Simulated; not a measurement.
Input:

Input:
```yaml
crystal:
  lattice:
    - [1.6375795647, -6.5761901356, 0.0]
    - [1.6375795647, 6.5761901356, 0.0]
    - [0.0, 0.0, 3.0508279572]
  atoms:
    - { symbol: Si, position: [0.7014378439, 0.2985621561, 0.25] }
    - { symbol: Si, position: [0.2985621561, 0.7014378439, 0.75] }
    - { symbol: B, position: [0.4681368098, 0.5318631902, 0.75] }
    - { symbol: B, position: [0.5318631902, 0.4681368098, 0.25] }
    - { symbol: Ti, position: [0.0934304499, 0.9065695501, 0.75] }
    - { symbol: Ti, position: [0.9065695501, 0.0934304499, 0.25] }
kpoints:
  mp_grid: { grid: [13, 13, 13] }
hamiltonian:
  xc: pbesol
  pseudopotentials: { paw: { folder: ./paw }, kind: paw }
scf:
  occupations: { method: fermi_dirac, width: 0.1 }
phonons:
  method: dfpt
  response_accuracy: low
  eigenvectors: true
  rigid_motions: translations
```

Output (shortened):

```
Pseudopotential: Si, paw, valence charge 4
Pseudopotential: B, paw, valence charge 3
Pseudopotential: Ti, paw, valence charge 12
Functional definition: PBEsol
Crystal: 6 atoms, lattice volume = 65.709 Å³
Basis set: ecut = 420 eV, 1299 PW (Γ), exchange–correlation on 96×96×48 points (8 copies of the dense FFT grid, shifted against one another)
Bands: 25, of which v1, the nominal top of the filled ones, is band 19 counted from 1 (18 counted from 0)
Symmetry: 8 space group operations
k-points: 343 of 2197 (irreducible under 4 space group operations, time reversal used)
SCF iter   1: F=—  HF=-6502.864696 eV  |F-HF|=—  |Δ(HF+E_count)|=         —  Δρ=6.47e-2  dr2=1.05e1  ethr=3.10e-3  ⟨swp⟩=6.2  Hψ=38590  notcnv=0  defer=3
preconditioner: auto → Kerker (q_TF=auto, 2.490 Å⁻¹)
SCF iter   2: F=—  HF=-6501.590998 eV  |F-HF|=—  |Δ(HF+E_count)|=    1.27e0  Δρ=3.65e-2  dr2=4.37e0  ethr=3.10e-3  ⟨swp⟩=2.6  Hψ=15753  notcnv=0
SCF iter   3: F=—  HF=-6500.764667 eV  |F-HF|=—  |Δ(HF+E_count)|=   8.26e-1  Δρ=5.06e-3  dr2=6.95e-2  ethr=3.10e-3  ⟨swp⟩=3.2  Hψ=16394  notcnv=0
SCF iter   4: F=—  HF=-6500.751683 eV  |F-HF|=—  |Δ(HF+E_count)|=   1.30e-2  Δρ=1.68e-3  dr2=3.18e-3  ethr=1.83e-4  ⟨swp⟩=2.1  Hψ=13675  notcnv=0
SCF iter   5: F=—  HF=-6500.751003 eV  |F-HF|=—  |Δ(HF+E_count)|=   6.80e-4  Δρ=3.53e-4  dr2=1.06e-4  ethr=8.38e-6  ⟨swp⟩=2.0  Hψ=11004  notcnv=0
SCF iter   6: F=—  HF=-6500.750979 eV  |F-HF|=—  |Δ(HF+E_count)|=   2.43e-5  Δρ=9.44e-5  dr2=7.68e-6  ethr=2.78e-7  ⟨swp⟩=2.2  Hψ=13106  notcnv=0
SCF iter   7: F=—  HF=-6500.750972 eV  |F-HF|=—  |Δ(HF+E_count)|=   6.35e-6  Δρ=1.63e-5  dr2=1.18e-7  ethr=2.02e-8  ⟨swp⟩=3.0  Hψ=15276  notcnv=0
SCF iter   8: F=—  HF=-6500.750973 eV  |F-HF|=—  |Δ(HF+E_count)|=   7.14e-7  Δρ=4.50e-6  dr2=1.20e-8  ethr=3.09e-10  ⟨swp⟩=2.0  Hψ=14426  notcnv=0
SCF iter  10: F=-6500.750973 eV  HF=-6500.750973 eV  |F-HF|=2.73e-12  |Δ(HF+E_count)|=  4.09e-11  Δρ=1.01e-7  dr2=7.16e-12  ethr=1.00e-12  ⟨swp⟩=6.7  Hψ=40487  notcnv=0
the search or the solves at the SCF's close seem to have found levels that the self-consistency loop had missed (the run counts 1) …
SCF 1 converged in 10 iterations: F = -6500.750973 eV  dr2 = 7.16e-12
DFPT response loops at Γ: preconditioner auto → Kerker (q_TF=auto, 2.490 Å⁻¹) (partly filled bands, converged f_vac=0.000) …
SCF converged after 10 iterations
Free energy (F): -6500.750973 eV
Harris-Foulkes:  -6500.750973 eV  (|F-HF|=2.73e-12)
Internal energy: -6500.679222 eV  (E = F + TS)
E sigma→0 (E₀):  -6500.715098 eV
Entropy (-TS):   -0.071751 eV (-11.958 meV/atom)
Fermi energy:    13.827632 eV
--- Per-component energies (eV) ---
  E_band       = -190.647283
  E_kinetic    = 752.952941
  E_local      = -2149.640350  (includes V_loc(G=0)·N_el)
  E_nonlocal   = 184.476416
  E_hartree    = 924.567014
  E_xc         = -414.970930
  E_vxc        = -472.484988  (∫ρ·V_xc dr)
  E_paw        = -3179.981010  (= ΣΔE_a)
  E_vpaw       = -355.085182  (= ΣTr[D̂ρ^β])
  E_aug_tail   = -0.000067  (compensation charges beyond the density's cutoff)
  E_ewald      = -2618.454549
  E_core_change = 0.371312  (= ΣΔE_core)
  E_smearing   = -0.071751  (= −TS)
  E_closure    = 0.000000  (closes the sum)
  Σ components = -6500.750973   (vs F -6500.750973, Δ=0.00e0)
  [band-id]    e_kinetic+e_local+e_nonlocal+2·e_hartree+e_vxc+e_vpaw+e_augmentation_tail = -190.647201   (vs E_band -190.647283, Δ=8.17e-5)
--- Band table (eV; the first three rows and the last of 343) ---
  k-point 0: bands = ["-42.2019", "-42.1535", "-18.7815", "-18.6278", "-18.5712", "-18.4938", "-18.4763", "-18.4103", "0.7778", "3.3629", "4.7696", "10.6773", "11.1089", "11.1488", "11.9721", "12.3274", "12.4263", "12.6257", "13.8973", "15.7903", "15.8831", …
  k-point 1: bands = ["-42.1997", "-42.1527", "-18.7771", "-18.6251", "-18.5702", "-18.5236", "-18.4636", "-18.4255", "0.8701", "3.4300", "4.8580", "10.5763", "10.6953", "11.1320", "12.1483", "12.3065", "12.4543", "12.6487", "13.6878", "15.4164", "15.5629", …
  k-point 2: bands = ["-42.1935", "-42.1506", "-18.7655", "-18.6177", "-18.5765", "-18.5675", "-18.4664", "-18.4582", "1.1446", "3.6304", "5.1159", "9.5843", "10.7224", "11.1937", "11.5127", "12.2516", "12.5086", "12.6785", "13.9503", "14.9780", "15.1236", …
  k-point 342: bands = ["-42.1549", "-42.1490", "-18.7833", "-18.7818", "-18.5714", "-18.5645", "-18.5450", "-18.5209", "4.3500", "4.6776", "5.3891", "5.5831", "9.6235", "9.9350", "11.4856", "11.6208", "11.6714", "11.9328", "14.2507", "14.8436", "15.3486", …
--- Phonons (Γ-DFPT): 9 representative perturbations + reference, on 343 of 2197 k-points (Σ response iterations 27) ---
  ASR residual: 4.058e-4 → 0.000e0 eV/Å²; symmetrization residual: 8.917e-6 eV/Å²
  ASR residual per site (eV/Å²): 2.33e-5 2.33e-5 3.99e-5 3.99e-5 4.06e-4 4.06e-4
  Γ frequencies (cm⁻¹): 0.00 0.00 0.00 229.92 256.48 256.73 281.61 315.86 342.45 348.80 351.02 363.47 474.61 490.72 542.86 560.73 650.87 874.13
  non-analytic LO–TO correction: not included (Born effective charges unavailable; polar crystals: no LO–TO splitting at Γ)
```

Cost: around 7 core-minutes (rough) on shared cores.

Space group Cmcm. The start of the workflow was typed in or built on a structure type; neither database checked (COD, Materials Project) lists it. Its standing as an ambient phase is unchecked. Symmetry was held in the PBEsol relaxation; its stability against distortions is not shown here. The run is not spin-polarised. As this level gives no gap, phonon frequencies hold no LO–TO term and depend on the k-mesh and smearing (Fermi–Dirac, 0.1 eV here).

Potentials: the earlier of the program's two PAW sets. The files were generated under PBE; for other functionals the program regenerates the frozen cores, and for LDA and PBEsol the local potential too.

The program is a plane-wave DFT code.
